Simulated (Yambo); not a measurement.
Yambo run on MgWO₄ (space group P2/c, No. 13). The wavefunctions come from this Quantum ESPRESSO step (PBEsol, PseudoDojo standard norm-conserving files, scalar-relativistic):

```
&CONTROL
  calculation = 'nscf'
  pseudo_dir = './pseudo'
  outdir = './out'
/
&SYSTEM
  ibrav = 0
  nat = 12
  ntyp = 3
  ecutwfc = 84.0
  ecutrho = 336.0
  occupations = 'fixed'
  force_symmorphic = .true.
  nbnd = 215
/
&ELECTRONS
  conv_thr = 1.2000000000000002e-08
  diago_full_acc = .true.
  diago_thr_init = 1e-08
/
ATOMIC_SPECIES
O 15.9990 O.upf
Mg 24.3050 Mg.upf
W 183.8400 W.upf
CELL_PARAMETERS angstrom
  4.685060000000   0.000000000000   0.000000000000
  0.000000000000   5.689740000000   0.000000000000
 -0.047337000000   0.000000000000   4.938333000000
ATOMIC_POSITIONS crystal
O   0.257930000000   0.377330000000   0.900490000000
O   0.742070000000   0.622670000000   0.099510000000
O   0.742070000000   0.377330000000   0.599510000000
O   0.257930000000   0.622670000000   0.400490000000
O   0.216370000000   0.892110000000   0.934830000000
O   0.783630000000   0.107890000000   0.065170000000
O   0.783630000000   0.892110000000   0.565170000000
O   0.216370000000   0.107890000000   0.434830000000
Mg   0.500000000000   0.330700000000   0.250000000000
Mg   0.500000000000   0.669300000000   0.750000000000
W   0.000000000000   0.818850000000   0.250000000000
W   0.000000000000   0.181150000000   0.750000000000
K_POINTS automatic
4 2 2 0 0 0
```

Yambo input:

```
rim_cut
gw0
dyson
el_el_corr
HF_and_locXC
ppa
em1d
RandQpts= 1000000
RandGvec= 1 Ry
EXXRLvcs= 84 Ry
VXCRLvcs= 336 Ry
Chimod= "HARTREE"
% BndsRnXp
 5 | 214 |
%
NGsBlkXp= 7 Ry
% LongDrXp
 1.0 | 1.0 | 1.0 |
%
PPAPntXp= 27.2114 eV
% GbndRnge
 1 | 214 |
%
GTermKind= "BG"
DysSolver= "n"
ExtendOut
% QPkrange
 1 | 1 | 48 | 49 |
 3 | 3 | 48 | 49 |
 4 | 4 | 48 | 49 |
 9 | 9 | 48 | 49 |
 10 | 10 | 48 | 49 |
 11 | 11 | 48 | 49 |
 12 | 12 | 48 | 49 |
%
```

k points by index: 1 = Γ, 3 = (0, -0.5, 0), 4 = (0, -0.5, -0.5), 9 = (-0.5, 0, 0), 10 = (-0.5, 0, -0.5), 11 = (-0.5, -0.5, 0), 12 = (-0.5, -0.5, -0.5).

The o-*.qp file then holds:

```
#    K-point    Band    Eo [eV]    E [eV]    E-Eo [eV]    Vxc [eV]    Vnlxc [eV]    Sc|Eo [eV]    Sc|E [eV]    dSc/dw|Eo [eV]    Re(Z)    Im(Z)
#
    1    48    -0.060158    -0.656688    -0.596530    -19.77335    -24.98946    4.454200    4.619577    -7.542320    0.782976    -0.001316
    1    49    3.557649    5.005381    1.447732    -17.66198    -12.42946    -3.465905    -3.784783    -5.993245    0.819504    -0.001083
    3    48    -0.093441    -0.639032    -0.545591    -19.78628    -24.82159    4.339069    4.489719    -7.511874    0.783662    -0.001392
    3    49    3.329757    4.782743    1.452986    -17.53847    -11.85778    -3.915293    -4.227702    -5.850390    0.823045    -0.001072
    4    48    -0.440825    -1.036632    -0.595807    -19.50845    -24.60101    4.332915    4.496752    -7.480758    0.784364    -0.001600
    4    49    3.774639    5.233502    1.458863    -17.75907    -12.17893    -3.797557    -4.121280    -6.038089    0.818400    -0.491651E-3
    9    48    0.000000    -0.599144    -0.599144    -19.74222    -25.03067    4.522460    4.689308    -7.576062    0.782216    -0.001414
    9    49    3.743713    5.233123    1.489410    -18.01278    -12.44393    -3.746604    -4.079435    -6.080386    0.817359    -0.001142
    10    48    -0.202484    -0.790603    -0.588119    -19.54579    -24.70583    4.408076    4.571923    -7.578955    0.782150    -0.001636
    10    49    3.844136    5.313484    1.469348    -17.94452    -12.43570    -3.710065    -4.039474    -6.099996    0.816878    -0.001230
    11    48    -0.133745    -0.744330    -0.610585    -19.60827    -24.94073    4.550593    4.721876    -7.631537    0.780970    -0.001521
    11    49    3.540742    5.027170    1.486429    -17.79942    -12.05507    -3.932281    -4.257915    -5.960850    0.820305    -0.001116
    12    48    -0.348402    -0.952204    -0.603802    -19.34453    -24.51665    4.400041    4.568316    -7.581843    0.782086    -0.001471
    12    49    3.829191    5.303360    1.474169    -17.81128    -12.11929    -3.890306    -4.217819    -6.045119    0.818226    -0.001095
```
(The two width columns are left out.) Convergence of these settings isn't established.

Spin-orbit coupling is not included.

Geometry of the Materials Project entry, not relaxed at this level.

The structure is a Materials Project entry; no match was found in the copy of COD used, and its stability was not checked.
